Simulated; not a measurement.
LuIn$_{3}$ (Cu3Au type)

```
LuIn3
1.0
    4.52035     0.00000     0.00000
    0.00000     4.52035     0.00000
    0.00000     0.00000     4.52035
Lu In
1 3
Direct
  0.00000   0.00000   0.00000
  0.50000   0.00000   0.50000
  0.00000   0.50000   0.50000
  0.50000   0.50000   0.00000
```

The slice is a {110} plane (indices of the conventional cell) through the point (0.500, 0.500, 0.000) (fractional), spanned by u = [100] and v = [011] in vectors of this cell: u (4.52 Å) and v (6.39 Å, at 90° to u). It covers one period; positions are fractions (u, v).

These are PBEsol (plane waves to 420 eV, PAW, scalar-relativistic) values and carry that method's errors. k mesh 10×10×10. Near the nuclei the fields are pseudised (PAW); where an atom keeps semicore shells as valence, they peak there. LuIn3 is run without spin polarisation. LuIn3 was relaxed with its symmetry unable to fall.

Three fields on this plane, each scaled to ten steps between its own extremes (0 low, 9 high; the total valence density on a logarithmic scale, the potential cut 8 eV below its top; x marks points blanked near nuclei; v = 0 in the bottom row):

Map A
```
|xxxxx17963236971xxxx|
|xxxx1289643469821xxx|
|xxxx1598643468951xxx|
|xx10499853335899401x|
|00148986433346898410|
|44689976432346799864|
|66789875432345789876|
|44689976432346799864|
|00148986433346898410|
|xx10499853335899401x|
|xxxx1598643468951xxx|
|xxxx1289643469821xxx|
|xxxxx17963236971xxxx|
|xxxxx16963236961xxxx|
|xxxxx17963236971xxxx|
|xxxx1289643469821xxx|
|xxxx1598643468951xxx|
|xx10499853335899401x|
|00148986433346898410|
|44689976432346799864|
|66789875432345789876|
|44689976432346799864|
|00148986433346898410|
|xx10499853335899401x|
|xxxx1598643468951xxx|
|xxxx1289643469821xxx|
|xxxxx17963236971xxxx|
|xxxxx16963236961xxxx|
```

Map B
```
|xxxxx74210001247xxxx|
|xxxx9632100012369xxx|
|xxxx7532111112357xxx|
|xx97532211111223579x|
|77643222222222223467|
|44332222233322222334|
|33322222233322222233|
|44332222233322222334|
|77643222222222223467|
|xx97532211111223579x|
|xxxx7532111112357xxx|
|xxxx9632100012369xxx|
|xxxxx74210001247xxxx|
|xxxxx74200000247xxxx|
|xxxxx74210001247xxxx|
|xxxx9632100012369xxx|
|xxxx7532111112357xxx|
|xx97532211111223579x|
|77643222222222223467|
|44332222233322222334|
|33322222233322222233|
|44332222233322222334|
|77643222222222223467|
|xx97532211111223579x|
|xxxx7532111112357xxx|
|xxxx9632100012369xxx|
|xxxxx74210001247xxxx|
|xxxxx74200000247xxxx|
```

Map C
```
|xxxxx05899999850xxxx|
|xxxx0268899988620xxx|
|xxxx0468888888640xxx|
|xx00367777777776300x|
|00246777665667776420|
|45677876655566787765|
|66778876554556788776|
|45677876655566787765|
|00246777665667776420|
|xx00367777777776300x|
|xxxx0468888888640xxx|
|xxxx0268899988620xxx|
|xxxxx05899999850xxxx|
|xxxxx05899999850xxxx|
|xxxxx05899999850xxxx|
|xxxx0268899988620xxx|
|xxxx0468888888640xxx|
|xx00367777777776300x|
|00246777665667776420|
|45677876655566787765|
|66778876554556788776|
|45677876655566787765|
|00246777665667776420|
|xx00367777777776300x|
|xxxx0468888888640xxx|
|xxxx0268899988620xxx|
|xxxxx05899999850xxxx|
|xxxxx05899999850xxxx|
```

**Question.** Assign the maps to these fields: electron localisation function (ELF); valence electron density; electrostatic potential energy of an electron, from the cell's mean.

**Answer.** A is the electron localisation function (ELF); B is the valence electron density; C is the electrostatic potential energy of an electron, from the cell's mean.
